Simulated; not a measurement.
The cell is COD entry 1527406, as deposited and not checked against the literature; nothing was relaxed. The listed cell was then made from it by scaling, straining or moving an atom.

An input for CmBi: DFT, PBE, PAW with the program's default frozen-core files, scalar-relativistic.

```yaml
crystal:
  lattice:
    - [0.0, 3.164, 3.164]
    - [3.164, 0.0, 3.164]
    - [3.164, 3.164, 0.0]
  atoms:
    - { symbol: Cm, position: [0.5, 0.5, 0.5], spin: 7.0 }
    - { symbol: Bi, position: [0.0072989886, 0.0072989886, 0.0072989886] }
magnetization:
  spin_polarized: true
kpoints:
  mp_grid: { grid: [9, 9, 9] }
scf:
  occupations: { method: fermi_dirac, width: 0.03 }
hamiltonian:
  xc: pbe
  pseudopotentials: { kind: paw }
output:
  forces: true
  stress: true
  eigenvalues: true
  efg: { contact_densities: true }
```

The results part of the log:

```
SCF 1 converged in 9 iterations: F = -28592.262871 eV  dr2 = 2.32e-8
  greatest PAW one-centre occupation: 0.994 electrons in one spin orbital (limit 2), on the Cm atom at site 0 (counted from 0), in its partial waves of l = 0
the search or the solves at the SCF's close seem to have found levels that the self-consistency loop had missed (the run counts 3). By its estimate they hold under 1e-12 electrons; where the run keeps them, the occupations were computed again with them
SCF converged after 9 iterations
Magnetization: 6.9757 μB (19.9879 up, 13.0121 down)
Absolute magnetization: 7.1180 μB (∫|ρ↑−ρ↓|, with the PAW one-centre terms)
Spin contamination: 0.0380 ħ² per cell (⟨S²⟩ above its minimum at these occupations)
Per-site moments (μB) at R_I (Å): [(6.763087314562535, 1.286379668046268), (-0.060977869336827875, 1.286379668046268)]
Free energy (F): -28592.262871 eV
Harris-Foulkes:  -28592.262871 eV  (|F-HF|=9.74e-9)
Internal energy: -28592.261700 eV  (E = F + TS)
E sigma→0 (E₀):  -28592.262285 eV
Entropy (-TS):   -0.001170 eV (-0.585 meV/atom)
Fermi energy:    12.964345 eV
--- Per-component energies (eV) ---
  E_band       = -75.727301
  E_kinetic    = 661.972343
  E_local      = -3353.356080  (includes V_loc(G=0)·N_el)
  E_nonlocal   = 1341.503530
  E_hartree    = 1188.514175
  E_xc         = -326.955574
  E_vxc        = -336.370209  (∫ρ·V_xc dr)
  E_paw        = -24571.358249  (= ΣΔE_a)
  E_vpaw       = -766.510810  (= ΣTr[D̂ρ^β])
  E_aug_tail   = -0.000440  (compensation charges beyond the density's cutoff)
  E_ewald      = -3532.581405
  E_smearing   = -0.001170  (= −TS)
  E_closure    = 0.000000  (closes the sum)
  Σ components = -28592.262871   (vs F -28592.262871, Δ=0.00e0)
--- Forces (eV/Å), atoms counted from 1 ---
  atom   1  Cm     0.22828837     0.22828837     0.22828837
  atom   2  Bi    -0.22829165    -0.22829165    -0.22829165
  max |Σ_I F_I| component: 3.28e-6 eV/Å
--- Stress (GPa, compression-positive) ---
        3.503516      -0.063290      -0.063290
       -0.063290       3.503516      -0.063290
       -0.063290      -0.063290       3.503516
  P = ⅓ Tr σ = 3.5035 GPa (35.035 kbar)
--- PAW observables at the nuclei: V_zz in 10²¹ V/m², potentials from the cell's mean, atoms counted from 1 ---
  atom   1  Cm V_zz =    +0.436286   η = 0.0000   by run symmetry: allowed
            electrostatic potential = -22897.737634 V   contact ρ = 50286680.332276 e/Å³   contact ρ_s (e/Å³): all electrons -10.721345, valence +106.376718
  atom   2  Bi V_zz =    +0.579516   η = 0.0000   by run symmetry: allowed
            electrostatic potential = -17835.374511 V   contact ρ = 17905971.052670 e/Å³   contact ρ_s (e/Å³): all electrons -4.016981, valence -3.906270
--- Band table (eV; the first three rows and the last of 170) ---
  k-point 0 ↑: bands = ["-39.2099", "-9.2384", "-9.2384", "-9.1756", "-9.1315", "-9.1315", "-9.0946", "-9.0878", "-9.0878", "1.4867", "9.4368", "9.4368", "9.4371", "9.5995", "9.7314", "9.7314", "9.7316", "13.6225", "13.7048", "13.7048", "14.1831", "14.1831", "14.3695", "14.7148"]
  k-point 1 ↑: bands = ["-39.2097", "-9.3405", "-9.3366", "-9.1950", "-9.1292", "-9.1269", "-9.0951", "-8.9903", "-8.9838", "1.6190", "9.3988", "9.4534", "9.4537", "9.6074", "9.7189", "9.7191", "9.7321", "12.3746", "13.0434", "13.0694", "14.0258", "14.0456", "14.0989", "15.9282"]
  k-point 2 ↑: bands = ["-39.2091", "-9.4645", "-9.4635", "-9.2753", "-9.1235", "-9.1229", "-9.0623", "-8.8572", "-8.8565", "1.9793", "9.2503", "9.5045", "9.5047", "9.6276", "9.6899", "9.6901", "9.7339", "10.8823", "12.0559", "12.0715", "14.2165", "14.4613", "14.4713", "17.5335"]
  k-point 84 ↓: bands = ["-35.4650", "-9.2652", "-9.2565", "-9.1453", "-9.1317", "-9.1304", "-6.6668", "-6.3743", "-6.3450", "2.9061", "8.7349", "11.1341", "11.1965", "13.3281", "13.4216", "13.4345", "13.5647", "13.5695", "13.6227", "13.6701", "16.4317", "16.5267", "16.8353", "17.7248"]
```

The run behind this (2 atoms in its input) needed 49 s of wall time on one thread (processor not recorded). The program was a development build.
